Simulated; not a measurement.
Phonons of SnS (space group Pnma) at Γ, X = (0.5, 0.0, 0.0), Y = (0.0, 0.5, 0.0), S = (0.5, 0.5, 0.0).

SnS (space group Pnma)

```yaml
crystal:
  lattice:
    - [10.98179, 0.00000, 0.00000]
    - [0.00000, 3.95429, 0.00000]
    - [0.00000, 0.00000, 4.18376]
  atoms:
    - { symbol: Sn, position: [0.11789, 0.75000, 0.89142] }
    - { symbol: Sn, position: [0.88211, 0.25000, 0.10858] }
    - { symbol: Sn, position: [0.38211, 0.25000, 0.39142] }
    - { symbol: Sn, position: [0.61789, 0.75000, 0.60858] }
    - { symbol: S, position: [0.85386, 0.75000, 0.52561] }
    - { symbol: S, position: [0.14614, 0.25000, 0.47439] }
    - { symbol: S, position: [0.64614, 0.25000, 0.02561] }
    - { symbol: S, position: [0.35386, 0.75000, 0.97439] }
```

These are LDA (plane waves to 420 eV, PAW, scalar-relativistic) values and carry that method's errors. Harmonic phonons by density-functional perturbation theory on a 4×8×6 k mesh, in cm⁻¹; i marks imaginary ones, q is in fractions of the reciprocal vectors of the cell shown, and the three acoustic modes at Γ are left out. The non-analytic (LO-TO) term is not included, so polar modes at Γ have their transverse values. SnS was relaxed with its symmetry unable to fall.

| q | wavenumbers (cm⁻¹) |
|---|---|
| Γ | 39, 50, 55, 65, 68, 70, 80, 94, 98, 140, 163, 174, 182, 190, 194, 209, 212, 221, 227 (×2), 277 |
| X = (0.5, 0.0, 0.0) | 29 (×2), 32 (×2), 50 (×2), 64 (×2), 72 (×2), 96 (×2), 151 (×2), 181 (×2), 203 (×2), 217 (×2), 229 (×2), 273 (×2) |
| Y = (0.0, 0.5, 0.0) | 57 (×2), 62 (×2), 73 (×2), 82 (×2), 115 (×2), 129 (×2), 201 (×2), 210 (×2), 222 (×2), 223 (×2), 251 (×2), 256 (×2) |
| S = (0.5, 0.5, 0.0) | 60 (×4), 77 (×4), 124 (×4), 208 (×4), 222 (×4), 254 (×4) |

The structure shows no imaginary mode at these points (lowest 29 cm⁻¹ at X = (0.5, 0.0, 0.0)); other wave vectors were not tested.

Highest mode: 277 cm⁻¹ at Γ.
